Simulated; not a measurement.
BeNi: settings compared

Run with:

```bash
dft run input.yaml --threads 1 --pin off --max-ram 2560MiB --backend cpu --events-out ev --progress --plain --runs-dir out
```

The input file (plane waves):

```yaml
crystal:
  lattice:
    - [2.636986, 0.0, 0.0]
    - [0.0, 2.636986, 0.0]
    - [0.0, 0.0, 2.636986]
  atoms:
    - { symbol: Ni, position: [0.5, 0.5, 0.5] }
    - { symbol: Be, position: [0.0, 0.0, 0.0] }
  symmetry: { tolerance: 0.0003 }
kpoints:
  mp_grid: { grid: [7, 7, 7], shift: [0, 0, 0] }
magnetization:
  spin_polarized: false
scf:
  occupations: { method: fermi_dirac }
hamiltonian:
  pseudopotentials: { kind: paw }
  xc: r2scan
basis:
  ecutwfc: 500
output:
  forces: true
  stress: true
  eigenvalues: true
relax:
  max_steps: 40
  cell: {}
```

Origin of the cell: a known structure type with other elements, at an estimated volume, so it need not be a known compound.

The smearing width isn't typed, so it takes its default of 0.1 eV.

Output of this run (shortened):

```
SCF iter   1: F=—  HF=-5939.488840 eV  Δρ=2.81e-2  dr2=1.08e-1  dr2_τ=6.19e-2
SCF iter   2: F=—  HF=-5939.594106 eV  Δρ=5.83e-2  dr2=4.06e-1  dr2_τ=1.78e-3  recentre
SCF iter   3: F=—  HF=-5939.533593 eV  Δρ=8.70e-3  dr2=9.54e-3  dr2_τ=5.55e-5
SCF iter   4: F=—  HF=-5939.532975 eV  Δρ=8.01e-4  dr2=8.14e-5  dr2_τ=1.16e-5
SCF iter   5: F=—  HF=-5939.532980 eV  Δρ=1.74e-4  dr2=2.48e-6  dr2_τ=2.14e-7
SCF iter   6: F=—  HF=-5939.532982 eV  Δρ=1.09e-4  dr2=1.51e-6  dr2_τ=1.54e-8
SCF iter   7: F=—  HF=-5939.532982 eV  Δρ=3.33e-5  dr2=1.43e-7  dr2_τ=1.05e-9
SCF iter   8: F=-5939.532982 eV  HF=-5939.532982 eV  Δρ=5.08e-6  dr2=3.57e-9  dr2_τ=3.81e-11
relax step   1: F+E_penalty+E_count = -5939.532982 eV  Δ(F+E_penalty+E_count) = +0.000e0 eV  max|allowed force component| = 0.0 eV/Å  Δτ_max = 0.0000 Å  P = -9.612 GPa  Ω = 18.337 Å³  (8 SCF […]
relax step   2: F+E_penalty+E_count = -5939.557024 eV  Δ(F+E_penalty+E_count) = -2.404e-2 eV  max|allowed force component| = 0.0 eV/Å  Δτ_max = 0.0000 Å  P = -4.823 GPa  Ω = 17.815 Å³  energy […]
relax step   3: F+E_penalty+E_count = -5939.564310 eV  Δ(F+E_penalty+E_count) = -7.286e-3 eV  max|allowed force component| = 0.0 eV/Å  Δτ_max = 0.0000 Å  P = +0.470 GPa  Ω = 17.320 Å³  energy […]
relax step   4: F+E_penalty+E_count = -5939.564341 eV  Δ(F+E_penalty+E_count) = -3.076e-5 eV  max|allowed force component| = 0.0 eV/Å  Δτ_max = 0.0000 Å  P = +0.000 GPa  Ω = 17.361 Å³  energy […]
relax step   5: F+E_penalty+E_count = -5939.563809 eV  Δ(F+E_penalty+E_count) = +5.312e-4 eV  max|allowed force component| = 0.0 eV/Å  Δτ_max = 0.0000 Å  P = -0.044 GPa  Ω = 17.361 Å³  stress off target by 4.39e-2 GPa […]
SCF 5 converged in 6 iterations: F = -5939.563809 eV  dr2 = 6.43e-12
basis re-selected at this cell: Δ(F+E_penalty+E_count) = +5.312e-4 eV, ΔP = -0.044 GPa vs the last step (what re-selecting the basis moved, of the pressure what is left beyond the Pulay corre […]
SCF converged after 6 iterations
Free energy (F): -5939.563809 eV
Harris-Foulkes:  -5939.563809 eV  (|F-HF|=1.46e-11)
Internal energy: -5939.533659 eV  (E = F + TS)
E sigma→0 (E₀):  -5939.548734 eV
Entropy (-TS):   -0.030151 eV (-15.075 meV/atom)
Fermi energy:    15.262780 eV
--- Per-component energies (eV) ---
  E_band       = -349.799885
  E_kinetic    = 305.653331
  E_local      = -4066.872837  (includes V_loc(G=0)·N_el)
  E_nonlocal   = 643.502763
  E_hartree    = 1730.851870
  E_xc         = -98.982119
  E_vxc        = -141.768090  (∫ρ·V_xc dr)
  E_paw        = -1705.140008  (= ΣΔE_a)
  E_vpaw       = -562.131428  (= ΣTr[D̂ρ^β])
  E_aug_tail   = 0.000263  (compensation charges beyond the density's cutoff)
  E_vtau       = 10.112480  (kinetic-family band-sum trace: ∫τ·v_τ [+ j·A + Jᵃ·Aᵃ] dr)
  E_ewald      = -2748.234826
  E_core_change = -0.312096  (= ΣΔE_core)
  E_smearing   = -0.030151  (= −TS)
  Σ components = -5939.563809   (vs F -5939.563809, Δ=0.00e0)
--- Forces (eV/Å), atoms counted from 1 ---
  atom   1  Ni    -0.000000     0.000000     0.000000
  atom   2  Be     0.000000     0.000000    -0.000000
  max |Σ_I F_I| component: 0.0 eV/Å
--- Stress (GPa, compression-positive) ---
       -0.043856      -0.000000      -0.000000
       -0.000000      -0.043856      -0.000000
       -0.000000      -0.000000      -0.043856
  P = ⅓ Tr σ = -0.0439 GPa (-0.439 kbar)
--- Relaxed structure (4 steps of the walk, 4 accepted, 1 SCFs on fresh bases) ---
  F+E_penalty+E_count = -5939.563809 eV   max|allowed force component| = 0.0 eV/Å   (the final SCF, on the basis selected at the relaxed cell)
  cell:  # Å, volume = 17.3607 Å³
    - [2.589338, 0.0, 0.0]
    - [0.0, 2.589338, 0.0]
    - [0.0, 0.0, 2.589338]
  atoms:
    - { symbol: Ni, position: [0.5, 0.5, 0.5] }
    - { symbol: Be, position: [0.0, 0.0, 0.0] }
```

The same input was run again with these changes:

1. `scf.occupations.method` fermi_dirac → cold; `scf.occupations.width` default → 0.01
2. `hamiltonian.xc` r2scan → rpbe; `scf.n_extra_bands` default → 32; `kpoints.mp_grid.grid` [7, 7, 7] → [6, 6, 6]
3. `kpoints.mp_grid.grid` [7, 7, 7] → [5, 5, 5]; `scf.initial_density.chi_scale` default → 0.0
4. `scf.max_iter` default → [1, 2]

```tsv
run	end	SCF iterations	volume (Å³/atom)	max force component (eV/Å)	moment (μB)	ΔE(σ→0) (meV/atom)
base	converged	34	8.68	0.000	–	0
1	converged	34	8.68	0.000	–	4.32
2	converged	25	9.14	0.000	–	–
3	converged	42	8.64	0.000	–	-24.06
4	input refused	0	–	–	–	–
```

Energies are compared only where functional, datasets, charge and starting cell are the same.

Not properties of the system: run 2 (too coarse or loose: `kpoints.mp_grid.grid` = [6, 6, 6]), run 3 (too coarse or loose: `kpoints.mp_grid.grid` = [5, 5, 5]).

Caveats of the base run: no spin polarisation, so a magnetic state may lie lower; the k mesh is coarse if the cell is a metal; the relaxation held the start's symmetry, so the end may be a saddle point.


The base run ran for 4.9 s of wall time on 1 CPU thread(s) of a shared host, from the program's own first density.
